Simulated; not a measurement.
AlP (wurtzite, P6_3mc) at seven volumes, the unnamed program at the HSE06 level (PAW), shape and atoms relaxed at each. One row is withheld.

| V (Å³/atom) | P (GPa) | gap on the k-mesh (eV) |
|---|---|---|
| 18.683 | ? | ? |
| 19.299 | 6.35 | 2.61 |
| 19.915 | 2.94 | 2.64 |
| 20.531 | 0.00 | 2.66 |
| 21.147 | -2.53 | 2.69 |
| 21.763 | -4.70 | 2.70 |
| 22.379 | -6.56 | 2.72 |

Problem. Fit the shown pressures and predict the withheld one.

Solution. P = (3/2)B₀(x^(7/2) − x^(5/2))[1 + (3/4)(B′ − 4)(x − 1)] with x = (V₀/V)^(2/3). Least squares on the six rows gives V₀ = 20.531 Å³/atom, B₀ = 90.6 GPa, B′ = 4.04. At V = 18.683, x = 1.0649 and P = 10.34 GPa. The run itself gave 10.33 GPa.

Problem. Do the same for the gap.

Solution. A parabola in y = ln(V/V₀) gives E_g = 2.66 + (0.8)y + (-1)y² eV; at y = -0.0943 that is 2.58 eV. The run gave 2.57 eV.

The cell is a constructed one: a structure type filled with these elements; the Crystallography Open Database copy checked does not list it. It is not the phase usual at ambient conditions (space group No. 216). Symmetry was held in the HSE06 relaxation; its stability against distortions is not shown here.

Potentials: the later of the program's two PAW sets.
